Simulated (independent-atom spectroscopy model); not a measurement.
# Simulated characterisation of ScCuO₂

Density 4.574 g/cm³ (from a cell in the Crystallography Open Database); formula mass 140 g/mol; mass fractions Sc 32.0 %, Cu 45.2 %, O 22.8 %.

**Photon attenuation.** Mixture-rule values, computed from tabulated elemental coefficients (Elam et al. 2002): photoabsorption, coherent and incoherent scattering.

| hν (keV) | μ/ρ (cm²/g) | half-value layer (mm) | photo (%) | coherent (%) | incoherent (%) |
| --- | --- | --- | --- | --- | --- |
| 4.18 | 195.8 | 0.00774 | 98.8 | 1.2 | 0.0 |
| 7.95 | 86.38 | 0.0175 | 98.4 | 1.5 | 0.1 |
| 27.8 | 7.965 | 0.190 | 95.1 | 3.3 | 1.7 |
| 30 | 6.433 | 0.236 | 94.3 | 3.6 | 2.1 |
| 50 | 1.578 | 0.960 | 84.8 | 6.4 | 8.9 |
| 122.1 | 0.2367 | 6.40 | 37.2 | 8.8 | 54.0 |
| 140.5 | 0.1972 | 7.68 | 29.0 | 8.2 | 62.8 |
| 200 | 0.1406 | 10.8 | 13.9 | 5.9 | 80.3 |
| 511 | 0.08342 | 18.2 | 1.6 | 1.6 | 96.8 |
| 661.7 | 0.07378 | 20.5 | 1.0 | 1.1 | 98.0 |

**X-ray fluorescence.** Simulated primary fluorescence of a thick homogeneous sample (Sherman equation, xraylib cascade cross sections); no secondary enhancement or detector response. Only a fixed set of main lines is modelled (Kα, Kβ; from Sc Lℓ, Lη, Lα, Lβ1-4,6,15, Lγ1-3; from Gd Mα and Mβ, which are rough), and Siegbahn partners within 80 eV are merged at their weighted mean. Lines under 1 keV or 0.3 % are left out.

Conditions: 20.216 keV photons, incidence 60°, take-off 40° from the surface.

```
energy (keV)  assignment  relative intensity  depth (μm)
       4.089    Sc Kα1,2                 5.7         6.3
       4.460    Sc Kβ1,3                0.91         7.9
       8.041    Cu Kα1,2               100.0          14
       8.905    Cu Kβ1,3                16.9          18
```

The depth is the 1/e sampling depth of each line in this geometry.

**Photoelectron survey.** Simulated without chemical shifts from Dirac-Slater cross sections, dipole angular factors and TPP-2M paths; analyser transmission is flat. The TPP-2M gap parameter is set to 0, which shortens the paths if the solid is an insulator. At this photon energy non-dipole terms are ignored and TPP-2M is extrapolated. Listed are full shells bound by more than 14 eV, with kinetic energy above 150 eV and area above 1 % of the strongest (a doublet is listed only if both partners pass the cuts on binding and kinetic energy, and then whole if its stronger partner passes 1 %); Auger lines and the 2s levels of N, O and F are left out, and shallow levels are bands in real solids.

Conditions: photon energy 5414.7 eV, 54.7° between source and analyser.

| binding energy (eV) | assignment | relative intensity |
| --- | --- | --- |
| 28.3 | Sc 3p | 2.0 |
| 51.1 | Sc 3s | 3.6 |
| 75.1 | Cu 3p3/2 | 7.2 |
| 77.3 | Cu 3p1/2 | 3.9 |
| 122.5 | Cu 3s | 10.5 |
| 398.7 | Sc 2p3/2 | 10.4 |
| 403.6 | Sc 2p1/2 | 5.5 |
| 498.0 | Sc 2s | 25.2 |
| 532.0 | O 1s | 20.4 |
| 932.7 | Cu 2p3/2 | 51.5 |
| 952.3 | Cu 2p1/2 | 27.6 |
| 1096.7 | Cu 2s | 61.0 |
| 4492.0 | Sc 1s | 100.0 |

**X-ray optical constants.** Computed refractive index n = 1 − δ + iβ (Henke tables, independent atoms, no near-edge structure). The attenuation length counts photoabsorption alone, and no critical angle is given where β exceeds 0.3 δ.

```tsv
hν (eV)	δ	β	attenuation length (μm)	critical angle (°)
180	1.477e-02	7.399e-03	0.0741	–
183.3	1.438e-02	7.061e-03	0.0762	–
649	1.603e-03	6.912e-04	0.220	–
676.8	1.499e-03	6.022e-04	0.242	–
1486.7	3.961e-04	9.445e-05	0.703	1.61
1970	2.300e-04	3.456e-05	1.45	1.23
2984.3	9.932e-05	7.570e-06	4.37	0.808
3510	7.109e-05	4.144e-06	6.78	0.683
5414.7	2.986e-05	2.070e-06	8.80	0.443
```

The total electron density is 1.29 per Å³.
